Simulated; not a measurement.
Given:

GaFe$_{3}$:
```cif
data_Fe3Ga
_chemical_formula_sum 'Fe3 Ga1'
_space_group_name_H-M_alt 'P 1'
_space_group_IT_number 1
_cell_length_a 3.64113
_cell_length_b 3.64113
_cell_length_c 3.64113
_cell_angle_alpha 90.000
_cell_angle_beta 90.000
_cell_angle_gamma 90.000
loop_
_space_group_symop_operation_xyz
  'x, y, z'
loop_
_atom_site_label
_atom_site_type_symbol
_atom_site_fract_x
_atom_site_fract_y
_atom_site_fract_z
_atom_site_occupancy
Fe1 Fe 0.00000 0.50000 0.50000 1
Fe2 Fe 0.50000 0.00000 0.50000 1
Fe3 Fe 0.50000 0.50000 0.00000 1
Ga1 Ga 0.00000 0.00000 0.00000 1
```
The run is spin-polarised, in the one order tried: ferromagnetic.

This is the r²SCAN-relaxed structure.

All from plane-wave PAW r²SCAN, unless another level is named. Predict the Bader charges.

Fe +0.03, Ga -0.10 e.

Space group Pm-3m (Cu3Au type). The workflow started from an entry of the Crystallography Open Database (COD). Its standing as an ambient phase is unchecked. Symmetry was held in the r²SCAN relaxation; whether a distortion lowers the energy is not shown. The final state is ferromagnetic, the only order run, not a proven ground state. Other orbital occupations within this spin state were not tried. For itinerant 3d metals, meta-GGAs of the SCAN family and hybrids are commonly reported to give too large moments.

Potentials: the later of the program's two PAW sets.
